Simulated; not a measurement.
## ZnSe3: a bulk modulus from differences

It was reached by relaxing an invented guess, and it needn't be the stable form of this composition.

Level of theory: DFT PBE, scalar-relativistic, plane waves, PAW. Plane waves to 420 eV, a 6×6×4 mesh through Γ for the 8-atom cell and 0.02 eV Gaussian smearing; no spin polarisation.

```xyz
8
Lattice="5.6791 0.0000 0.0000 0.0000 5.6791 0.0000 0.0000 0.0000 7.8785" Properties=species:S:1:pos:R:3 pbc="T T T"
Zn    2.8396    2.8396    0.0000
Zn    0.0000    0.0000    0.0000
Se    2.8396    0.0000    5.1338
Se    1.4291    1.4104    6.4377
Se    4.2500    4.2687    6.4377
Se    0.0000    2.8396    2.7447
Se    1.4104    4.2500    1.4407
Se    4.2687    1.4291    1.4407
```

The cell was set to several volumes, with shape and atoms relaxed at each where symmetry leaves them free. Pressure is positive in compression, and energies count from the lowest row.

```tsv
row	V (Å³/atom)	P (GPa)	ΔE (meV/atom)	gap on mesh (eV)
1	27.951	1.57	14.8	0.76
2	28.904	1.00	7.3	0.84
3	29.857	?	?	?
4	30.809	0.22	0.6	0.99
5	31.762	0.00	0.0	1.03
6	32.715	-0.15	0.4	1.05
7	33.668	-0.19	1.4	1.05
```

Question: Find B = −V·ΔP/ΔV from rows 4 and 6 and from rows 1 and 2, and from the two its slope B′ and its value B0 at zero pressure.

Answer: Rows 4 and 6 give −(30.809 + 32.715)/2 × (-0.15 − (0.22))/(32.715 − 30.809) = 6.2 GPa at a mean pressure of 0.04 GPa. Rows 1 and 2 give −(27.951 + 28.904)/2 × (1.00 − (1.57))/(28.904 − 27.951) = 17.0 GPa at a mean pressure of 1.29 GPa. So B′ = (17.0 − 6.2)/(1.29 − (0.04)) = 8.64 and B0 = 6.2 − 8.64 × (0.04) = 5.9 GPa. A third-order Birch–Murnaghan fit to all the energies gives B0 = 5.6 GPa and B′ = 14.5.

Question: Estimate the pressure and energy of row 3.

Answer: From row 5, V0 = 31.762 × (1 + (0.00)/5.9) = 31.762 Å³/atom. Murnaghan's form P = (B0/B′)·[(V0/V)^B′ − 1] gives (5.9/8.64) × [(31.762/29.857)^8.64 − 1] = 0.48 GPa; the computed pressure is 0.55 GPa, so the estimate is off by -0.07 GPa. The work of compression from row 4, with the mean of the two pressures, gives ΔE = 0.6 + (0.48 + 0.22)/2 × (30.809 − 29.857)/160.2 × 1000 = 2.7 meV/atom (1 eV/Å³ = 160.2 GPa); the computed value is 2.8 meV/atom.

Question: Fit the gap against pressure through the other rows and estimate it at the computed pressure of row 3.

Answer: Over the 6 rows the mean pressure is 0.4083 GPa and the mean gap is 0.953 eV. The sums of products of deviations are S_xx = 2.571 and S_xy = -0.4417, so the slope is -0.4417/2.571 = -0.1718 (r = -1.00, rms misfit 0.01 eV). At 0.55 GPa the line gives 0.953 + (-0.1718) × (0.55 − 0.4083) = 0.93 eV. The computed value is 0.92 eV, so the line is off by +0.01 eV, no more than the largest miss among the fitted rows (0.01 eV).

Weakly bound directions are ill-defined at this level, which has no dispersion term. Kohn–Sham gaps at this level usually fall short of measured ones. All volumes keep the k mesh of the relaxed cell. A later test with randomly moved atoms ended 4 meV/atom lower on a coarse mesh, in P1 at a loose tolerance, which is no clear verdict on its stability.

Wall times with 8 atoms in the input, where recorded: PBE fixed-volume relaxation (6 runs), 3.8 to 6.8 min each; PBE cell relaxation (2 runs), 3.8 to 5.5 min each. They ran on one thread of Arm Neoverse V1. Launch command: `dft run input.yaml --threads 1 --pin off --max-ram 2560MiB --backend cpu --events-out ev --progress --plain --runs-dir out`. This isn't a like-for-like benchmark. The hosts were shared with other jobs. The program was a development build.
